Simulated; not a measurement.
MgTe in space group P-6m2 (No. 187; Mg on 1a, Te on 1f), plane-wave PAW PBE, all energies at zero smearing, with the estimated change up to a 700 eV cutoff added, with one set of potentials and settings (totals compare only within such a set). Cell of 2 atoms (1 Mg, 1 Te): -8904.955 eV.

```json
[
 {"element": "Mg", "reference phase": "P6_3/mmc, 2 atoms in the cell", "E (eV/atom)": "-1923.8026"},
 {"element": "Te", "reference phase": "P3_221, 3 atoms in the cell", "E (eV/atom)": "-6979.9590"}
]
```

Formation energy per atom, worked out: (-8904.955 − 1×(-1923.8026) − 1×(-6979.9590))/2 = -0.597 eV/atom (-58 kJ per mol of atoms), at 0 K, without zero-point energy or fitted corrections.

A made-up cell: these elements were put on the sites of a structure type; neither database checked (COD, Materials Project) lists it. COD files the formula under space group No. 186, so this cell is another polymorph or a model. Whether it is the stable phase at ambient conditions was not checked. The PBE relaxation kept the symmetry of its start; whether a distortion lowers the energy is not shown. The references are the lowest solids computed at this level, not always the standard phases. Scalar-relativistic: spin–orbit coupling is off unless named, which matters more the heavier the elements.

Potentials: the later of the program's two PAW sets.
